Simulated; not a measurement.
SiOs:
```yaml
crystal:
  lattice:
    - [4.74284, 0.00000, 0.00000]
    - [0.00000, 4.74284, 0.00000]
    - [0.00000, 0.00000, 4.74284]
  atoms:
    - { symbol: Si, position: [0.16335, 0.33665, 0.66335] }
    - { symbol: Si, position: [0.33665, 0.66335, 0.16335] }
    - { symbol: Si, position: [0.66335, 0.16335, 0.33665] }
    - { symbol: Si, position: [0.83665, 0.83665, 0.83665] }
    - { symbol: Os, position: [0.87410, 0.62590, 0.37410] }
    - { symbol: Os, position: [0.62590, 0.37410, 0.87410] }
    - { symbol: Os, position: [0.37410, 0.87410, 0.62590] }
    - { symbol: Os, position: [0.12590, 0.12590, 0.12590] }
```

Relaxed with PBEsol. Special points in fractions of this cell's reciprocal vectors: Γ (0.000, 0.000, 0.000); X (0.000, 0.500, 0.000); M (0.500, 0.500, 0.000); R (0.500, 0.500, 0.500); X1 (0.500, 0.000, 0.000).

List the band energies nearest the valence-band maximum at these points for PBEsol with spin–orbit coupling in a plane-wave PAW code.

In eV from the valence-band maximum; about four levels below and three above (degenerate sets whole), none deeper than 8.9 eV; points with the same levels are listed once.

| k | below | above |
|---|---|---|
| Γ | -0.32 -0.32 -0.32 -0.32 | 0.99 0.99 1.31 1.31 1.31 1.31 |
| X | -0.52 -0.52 -0.19 -0.19 | 0.24 0.24 0.46 0.46 |
| M | -1.02 -1.02 -1.02 -1.02 | 1.00 1.00 1.00 1.00 |
| R | -1.34 -1.34 -1.34 -1.34 -1.34 -1.34 -0.96 -0.96 | 0.68 0.68 0.81 0.81 0.81 0.81 0.81 0.81 |

Space group P2_13. The workflow started from a Materials Project entry (that database holds measured and hypothetical structures alike); the Crystallography Open Database files this formula in space group No. 198, but the cells were not matched. Whether it is the stable phase at ambient conditions was not checked. The PBEsol relaxation kept the symmetry of its start; its stability against distortions is not shown here. The run is not spin-polarised.

Potentials: the later of the program's two PAW sets.
